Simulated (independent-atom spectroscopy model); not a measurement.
Calculated: angle-resolved photoelectron peak ratio of a uniform film on a substrate, with effective attenuation lengths from TPP-2M inelastic mean free paths (nominal band gaps) corrected for elastic scattering by the single-scattering albedo, Dirac-Hartree-Slater cross sections, magic-angle geometry in the dipole approximation. Angles are from the surface normal. Film Nb₂O₅ (4.32 g/cm³) on GaN (6.15 g/cm³), photon energy 1486.7 eV, peaks O 1s (film) and Ga 2p3/2 (substrate).

Attenuation lengths: 1.70 nm for the film peak in the film, 0.808 nm for the substrate peak in the film and 0.707 nm in the substrate.

Q: The model is R = R∞·[1 − exp(−d/(L_f cos θ))]/exp(−d/(L_s cos θ)), with L_f and L_s the lengths of the film and substrate peaks in the film, and R∞ = 0.3637 the ratio of the two bulk signals. How thick is the film?

```
emission angle (°)  film/substrate ratio
                 0                  4.03
                10                  4.23
                20                  4.94
                30                  6.55
                40                  10.4
                45                  14.4
                50                  21.8
                55                  37.6
```

A: d = 2.2 nm. At normal emission 1 − exp(−d/L_f) = 0.726 and exp(−d/L_s) = 0.0656, which gives R ≈ 4.03.
